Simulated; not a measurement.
The geometry is COD entry 1522740, unchecked; take it as a test cell. The listed cell was then made from it by scaling, straining or moving an atom.

HfIr3: DFT, LDA, all-electron PAW with datasets made for the crystal, scalar-relativistic. What sets it apart from a plain run of this crystal: volume scaled by 1.01.

Command: `dft run input.yaml --threads 1 --pin off --max-ram 4096MiB --backend cpu --events-out ev --progress --plain --runs-dir out` The run took 33 s on 1 thread of Intel(R) Xeon(R) 6975P-C (Granite Rapids), with other jobs on the host, peak memory 1.1 GiB.

```yaml
crystal:
  lattice:
    - [3.9390432852, 0.0, 0.0]
    - [0.0, 3.9390432852, 0.0]
    - [0.0, 0.0, 3.9390432852]
  atoms:
    - { symbol: Hf, position: [0.0, 0.0, 0.0] }
    - { symbol: Ir, position: [0.0, 0.5, 0.5] }
    - { symbol: Ir, position: [0.5, 0.0, 0.5] }
    - { symbol: Ir, position: [0.5, 0.5, 0.0] }
kpoints:
  mp_grid: { grid: [11, 11, 11] }
scf:
  occupations: { method: fermi_dirac, width: 0.05 }
hamiltonian:
  xc: lda
  pseudopotentials: { kind: all_electron, datasets: crystal }
output:
  forces: true
  stress: true
  eigenvalues: true
  efg: { contact_densities: true }
```

Output (standing set-up lines are left out):

```
Crystal: 4 atoms, lattice volume = 61.118 Å³
Basis set: ecut = 400 eV, 1141 PW (Γ)
SCF iter   1: F=—  HF=-1864275.183423 eV  |F-HF|=—  |Δ(HF+E_count)|=         —  Δρ=1.39e-1  dr2=1.50e1  ethr=1.79e-2  ⟨swp⟩=2.0  Hψ=12877  notcnv=0
preconditioner: auto → Kerker (q_TF=auto, 2.835 Å⁻¹)  [metal: Δε(μ)=0.046 eV  Ē_g=13.278 eV  σ=0.050 eV  W_gap=0.22  n_scr=26 (ndim 8)  ℏωp=33.9 eV  f_vac=0.000  D(μ)=1.81/eV (n_scr^D=18)]
SCF iter   2: F=—  HF=-1864272.583261 eV  |F-HF|=—  |Δ(HF+E_count)|=    2.60e0  Δρ=6.75e-2  dr2=3.15e0  ethr=1.79e-2  ⟨swp⟩=2.0  Hψ=5376  notcnv=0
iter 3 solved again at ethr=1.59e-4 eV; its pass at ethr=4.10e-3 eV (dr2=1.22e-1 eV) is discarded
SCF iter   3: F=—  HF=-1864271.679833 eV  |F-HF|=—  |Δ(HF+E_count)|=   9.03e-1  Δρ=1.22e-2  dr2=1.22e-1  ethr=1.59e-4  ⟨swp⟩=2.5  Hψ=11598  notcnv=0  defer=1
SCF iter   4: F=—  HF=-1864271.752258 eV  |F-HF|=—  |Δ(HF+E_count)|=   7.24e-2  Δρ=1.17e-2  dr2=1.34e-1  ethr=1.58e-4  ⟨swp⟩=3.0  Hψ=5993  notcnv=0
SCF iter   5: F=—  HF=-1864271.786686 eV  |F-HF|=—  |Δ(HF+E_count)|=   3.44e-2  Δρ=3.67e-3  dr2=8.70e-3  ethr=1.58e-4  ⟨swp⟩=3.0  Hψ=6348  notcnv=0
SCF iter   6: F=—  HF=-1864271.791253 eV  |F-HF|=—  |Δ(HF+E_count)|=   4.57e-3  Δρ=9.71e-4  dr2=4.36e-4  ethr=1.13e-5  ⟨swp⟩=3.0  Hψ=5976  notcnv=0
SCF iter   7: F=—  HF=-1864271.791311 eV  |F-HF|=—  |Δ(HF+E_count)|=   5.82e-5  Δρ=4.69e-4  dr2=8.15e-5  ethr=5.66e-7  ⟨swp⟩=3.0  Hψ=6405  notcnv=0
SCF iter   8: F=—  HF=-1864271.791239 eV  |F-HF|=—  |Δ(HF+E_count)|=   7.21e-5  Δρ=9.29e-5  dr2=5.89e-6  ethr=1.06e-7  ⟨swp⟩=3.0  Hψ=5304  notcnv=0
SCF iter   9: F=—  HF=-1864271.791246 eV  |F-HF|=—  |Δ(HF+E_count)|=   7.14e-6  Δρ=2.75e-5  dr2=6.63e-7  ethr=7.64e-9  ⟨swp⟩=3.0  Hψ=5444  notcnv=0
SCF iter  10: F=—  HF=-1864271.791246 eV  |F-HF|=—  |Δ(HF+E_count)|=   2.37e-7  Δρ=1.71e-5  dr2=2.58e-7  ethr=8.61e-10  ⟨swp⟩=3.0  Hψ=5076  notcnv=0
SCF iter  11: F=-1864271.791246 eV  HF=-1864271.791246 eV  |F-HF|=2.56e-9  |Δ(HF+E_count)|=   1.49e-8  Δρ=2.93e-6  dr2=5.88e-9  ethr=3.34e-10  ⟨swp⟩=3.0  Hψ=5274  notcnv=0
SCF 1 converged in 11 iterations: F = -1864271.791246 eV  dr2 = 5.88e-9
  Residual-converged pass: ⟨swp⟩=3.7  Hψ=6215  notcnv=0  max |occ|·‖R‖ = 6.6e-6 eV (tolerance 6.7e-6 eV)  dr2=5.75e-9  dr2_onsite=2.52e-9  max |Δocc| = 2.0e-10
  greatest PAW one-centre occupation: 1.009 electrons in one spin orbital (limit 2), on the Ir atom at site 3 (counted from 0), in its partial waves of l = 0
SCF converged after 11 iterations
Free energy (F): -1864271.791246 eV
Harris-Foulkes:  -1864271.791246 eV  (|F-HF|=2.56e-9)
Internal energy: -1864271.766368 eV  (E = F + TS)
E sigma→0 (E₀):  -1864271.778807 eV
Entropy (-TS):   -0.024878 eV (-6.220 meV/atom)
Past the cutoff: the bands carry plane waves up to 1.75 times it, of which those up to 1.5 times it add -0.000412 eV an atom, each by itself; the spheres take 0.000431 eV an atom off the energy for waves past 1.75 times it
By the cutoff:   a pressure is off by up to 0.009 GPa (1.2 times the spheres' own share and the shells' term, over an atom's volume, and 0.004 GPa: a bound that held against runs at twice the plane waves)
Past the cutoffs: a stress includes 0.0073 GPa for waves and charges beyond them, in addition to the slope of what the spheres take
In the spheres:  the bands' charges fall short by 1.2e-6 e at most (sound up to 1e-3)
Fermi energy:    28.594187 eV
--- Per-component energies (eV) ---
  The terms above E_closure are by the made datasets' own strengths, without shells solved beside the bands.
--- Forces (eV/Å), atoms counted from 1 ---
  atom   1  Hf     0.00000000     0.00000000     0.00000000
  atom   2  Ir    -0.00000000    -0.00000000    -0.00000000
  atom   3  Ir     0.00000000     0.00000000    -0.00000000
  atom   4  Ir     0.00000000     0.00000000     0.00000000
  max |Σ_I F_I| component: 1.38e-28 eV/Å
--- Stress (GPa, compression-positive) ---
       -9.101481       0.000000       0.000000
       -0.000000      -9.101481       0.000000
        0.000000       0.000000      -9.101481
  P = ⅓ Tr σ = -9.1015 GPa (-91.015 kbar)
--- PAW observables at the nuclei: V_zz in 10²¹ V/m², potentials from the cell's mean, atoms counted from 1 ---
  atom   1  Hf V_zz =    -0.000000   η = 0.0000   by run symmetry: forbidden
            electrostatic potential = -14187.344881 V   contact ρ = 7496597.573024 e/Å³
  atom   2  Ir V_zz =    -0.731653   η = 0.0000   by run symmetry: allowed
            electrostatic potential = -15789.793414 V   contact ρ = 11117228.159714 e/Å³
  atom   3  Ir V_zz =    -0.731653   η = 0.0000   by run symmetry: allowed
            electrostatic potential = -15789.793412 V   contact ρ = 11117228.159652 e/Å³
  atom   4  Ir V_zz =    -0.731653   η = 0.0000   by run symmetry: allowed
            electrostatic potential = -15789.793415 V   contact ρ = 11117228.159702 e/Å³
--- Band table (eV; the first three rows and the last of 56) ---
  k-point 0: bands = ["-63.3973", "-63.3512", "-63.3512", "-32.5273", "-20.4003", "-20.4003", "-20.4003", "-20.1274", "-20.1274", "-20.1274", "-19.9911", "-19.9911", "-19.9911", "-1.2669", "-1.2669", "-1.2669", "17.4911", "17.4911", "17.4911", "17.4964", "17.4964", "17.4964", "17.5019", "19.1083", "22.2859", "22.3035", "22.3035", "22.8959", "22.8959", "22.8959", "26.3384", "26.3384", "26.3384", "28.6011", "28.6011", "29.8968", "30.4612", "30.4612", "30.4612", "31.5228", "31.5228", "31.5228", "33.3183"]
  k-point 1: bands = ["-63.3965", "-63.3520", "-63.3512", "-32.5274", "-20.3956", "-20.3956", "-20.3923", "-20.1287", "-20.1287", "-20.1278", "-19.9996", "-19.9945", "-19.9945", "-1.2745", "-1.2684", "-1.2684", "17.4897", "17.4906", "17.4906", "17.4948", "17.4963", "17.4963", "17.5012", "19.2315", "22.3474", "22.3852", "22.4031", "22.9444", "22.9772", "22.9772", "26.2546", "26.3932", "26.3932", "28.4932", "28.6166", "29.7758", "29.8024", "29.8024", "30.4616", "30.8882", "31.9204", "31.9204", "33.2335"]
  k-point 2: bands = ["-63.3941", "-63.3544", "-63.3512", "-32.5275", "-20.3822", "-20.3822", "-20.3689", "-20.1331", "-20.1331", "-20.1289", "-20.0246", "-20.0037", "-20.0037", "-1.2947", "-1.2723", "-1.2723", "17.4863", "17.4894", "17.4894", "17.4905", "17.4961", "17.4961", "17.4992", "19.5928", "22.4896", "22.6389", "22.6925", "23.0862", "23.2189", "23.2189", "26.0198", "26.5447", "26.5447", "28.1843", "28.6491", "28.7733", "28.7733", "29.4230", "29.6214", "30.4627", "32.0214", "32.0214", "32.9995"]
  k-point 55: bands = ["-63.3670", "-63.3661", "-63.3661", "-32.5251", "-20.5401", "-20.3409", "-20.3405", "-20.3405", "-20.0319", "-20.0319", "-19.9893", "-19.9893", "-19.9886", "-1.3032", "-1.3005", "-1.3005", "17.4907", "17.4907", "17.4908", "17.4943", "17.4943", "17.4952", "17.4971", "22.0054", "22.0683", "22.0683", "22.5942", "25.4662", "25.4662", "25.5558", "26.1861", "26.3191", "26.3191", "26.9424", "26.9424", "28.2292", "28.8971", "28.8971", "29.2804", "29.9414", "30.3900", "30.3900", "32.4359"]
```

Spin polarisation is left out, and whether a magnetic state lies lower isn't shown here.
